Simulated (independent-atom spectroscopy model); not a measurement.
## TiGeSb: calculated X-ray and electron spectroscopy data

Density 7.146 g/cm³ (from a cell in the Crystallography Open Database); formula mass 242 g/mol; mass fractions Ti 19.8 %, Ge 30.0 %, Sb 50.3 %.

**X-ray optical constants.** Computed refractive index n = 1 − δ + iβ (Henke tables, independent atoms, no near-edge structure). The attenuation length counts photoabsorption alone, and no critical angle is given where β exceeds 0.3 δ.

```csv
hν (eV),δ,β,attenuation length (μm),critical angle (°)
183.3,1.419e-02,8.303e-03,0.0648,–
219,1.079e-02,5.979e-03,0.0754,–
352,4.610e-03,1.988e-03,0.141,–
1486.7,5.135e-04,1.849e-04,0.359,–
1810,3.654e-04,9.478e-05,0.575,1.55
2293.2,2.316e-04,4.161e-05,1.03,1.23
5414.7,4.184e-05,6.759e-06,2.70,0.524
6403.8,3.081e-05,3.695e-06,4.17,0.450
6760,2.776e-05,3.034e-06,4.81,0.427
6930.3,2.645e-05,2.770e-06,5.14,0.417
```

The total electron density is 1.87 per Å³.

**Photoelectron survey.** Simulated without chemical shifts from Dirac-Slater cross sections, dipole angular factors and TPP-2M paths; analyser transmission is flat. The TPP-2M gap parameter is set to 0, which shortens the paths if the solid is an insulator. Listed are full shells bound by more than 14 eV, with kinetic energy above 150 eV and area above 1 % of the strongest (a doublet is listed only if both partners pass the cuts on binding and kinetic energy, and then whole if its stronger partner passes 1 %); Auger lines and the 2s levels of N, O and F are left out, and shallow levels are bands in real solids.

Conditions: photon energy 1486.7 eV, 60° between source and analyser.

| binding energy (eV) | assignment | relative intensity |
| --- | --- | --- |
| 29.2 | Ge 3d5/2 | 7.1 |
| 29.8 | Ge 3d3/2 | 4.9 |
| 32.1 | Sb 4d5/2 | 15.8 |
| 32.6 | Ti 3p | 6.9 |
| 33.3 | Sb 4d3/2 | 11.0 |
| 58.7 | Ti 3s | 4.2 |
| 95.6 | Sb 4p | 24.4 |
| 120.8 | Ge 3p3/2 | 19.9 |
| 124.9 | Ge 3p1/2 | 10.3 |
| 153.2 | Sb 4s | 7.1 |
| 180.1 | Ge 3s | 10.2 |
| 453.8 | Ti 2p3/2 | 33.9 |
| 460.2 | Ti 2p1/2 | 17.4 |
| 528.2 | Sb 3d5/2 | 100.0 |
| 537.5 | Sb 3d3/2 | 68.7 |
| 560.9 | Ti 2s | 20.8 |
| 766.4 | Sb 3p3/2 | 50.9 |
| 812.7 | Sb 3p1/2 | 23.5 |
| 940.0 | Sb 3s | 14.9 |
| 1217.0 | Ge 2p3/2 | 62.6 |
| 1248.1 | Ge 2p1/2 | 30.0 |

**X-ray fluorescence.** Calculated with the Sherman equation for a thick sample under monochromatic light: primary fluorescence only, ideal detector. Only a fixed set of main lines is modelled (Kα, Kβ; from Sc Lℓ, Lη, Lα, Lβ1-4,6,15, Lγ1-3; from Gd Mα and Mβ, which are rough), and Siegbahn partners within 80 eV are merged at their weighted mean. Lines under 1 keV or 0.3 % are left out.

Conditions: 30 keV photons, incidence 45°, take-off 45° from the surface.

| energy (keV) | assignment | relative intensity | depth (μm) |
| --- | --- | --- | --- |
| 3.604 | Sb Lα1,2 | 1.5 | 2.3 |
| 3.844 | Sb Lβ1 | 0.86 | 2.7 |
| 3.915 | Sb Lβ3,4 | 0.96 | 2.8 |
| 4.509 | Ti Kα1,2 | 1.9 | 1.6 |
| 9.876 | Ge Kα1,2 | 100.0 | 8.3 |
| 10.980 | Ge Kβ1,3 | 18.6 | 11 |
| 11.101 | Ge Kβ2 | 0.42 | 11 |

The depth is the 1/e sampling depth of each line in this geometry.

**Electron mean free paths.** Calculated: TPP-2M for λ, Dirac partial waves of free atoms for elastic scattering, and the effective attenuation length L = λ(1 − 0.738 ω), ω being the single-scattering albedo. The TPP-2M gap parameter is set to 0, which shortens the paths if the solid is an insulator. Both formulas are extrapolated above 2 keV.

TPP-2M valence count per formula unit: 13; free-electron plasmon energy 17.8 eV.

| energy (eV) | inelastic λ (nm) | elastic (nm) | transport (nm) | albedo | attenuation length (nm) |
| --- | --- | --- | --- | --- | --- |
| 122 | 0.550 | 0.355 | 0.835 | 0.397 | 0.389 |
| 300 | 0.871 | 0.460 | 1.41 | 0.381 | 0.626 |
| 700 | 1.55 | 0.701 | 3.16 | 0.329 | 1.17 |
| 1000 | 2.01 | 0.850 | 4.79 | 0.296 | 1.57 |
| 1200 | 2.31 | 0.941 | 6.03 | 0.277 | 1.84 |
| 3000 | 4.77 | 1.60 | 20.7 | 0.188 | 4.11 |
| 6120 | 8.58 | 2.53 | 59.5 | 0.126 | 7.78 |
| 10000 | 13.0 | 3.52 | 126 | 0.093 | 12.1 |
